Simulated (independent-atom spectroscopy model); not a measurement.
**X-ray reflectivity of V / SiC**

Simulated: specular X-ray reflectivity by Parratt recursion with Névot-Croce roughness and Henke factors; no beam divergence or background; θ is the grazing angle of incidence, not 2θ. Photon energy 8047.8 eV; layers from the top.

| layer | density (g/cm³) | thickness (nm) | roughness of its top (nm) |
| --- | --- | --- | --- |
| V | 5.77 | 16.5 | 0.67 |
| SiC | 3.21 | substrate | 0.12 |

(θ (°), log₁₀ R): (0.100, -0.03), (0.150, -0.04), (0.200, -0.06), (0.250, -0.10), (0.300, -0.20), (0.350, -0.48), (0.400, -1.21), (0.450, -1.69), (0.500, -1.54), (0.550, -1.77), (0.600, -2.35), (0.650, -2.75), (0.700, -2.43), (0.750, -2.41), (0.800, -2.71), (0.850, -3.38), (0.900, -3.49), (0.950, -3.10), (1.000, -3.07), (1.050, -3.36), (1.100, -4.11), (1.150, -4.26), (1.200, -3.70), (1.250, -3.61), (1.300, -3.85), (1.350, -4.59), (1.400, -5.21), (1.450, -4.28), (1.500, -4.10), (1.550, -4.26), (1.600, -4.85), (1.650, -6.29), (1.700, -4.84), (1.750, -4.55), (1.800, -4.63), (1.850, -5.04), (1.900, -5.84), (1.950, -5.32), (2.000, -4.97), (2.050, -4.97), (2.100, -5.22), (2.150, -5.67), (2.200, -5.63), (2.250, -5.34), (2.300, -5.28), (2.350, -5.42), (2.400, -5.69), (2.450, -5.78), (2.500, -5.64), (2.550, -5.56), (2.600, -5.63), (2.650, -5.78), (2.700, -5.89), (2.750, -5.85), (2.800, -5.80), (2.850, -5.83), (2.900, -5.92), (2.950, -6.01), (3.000, -6.02), (3.050, -6.01)

The reflectivity stays below one half from 0.35° on. Away from its ends the grid shows 10 minima deeper than 0.02 in log₁₀ R, and log₁₀ R is -6.0 at 3.05°.
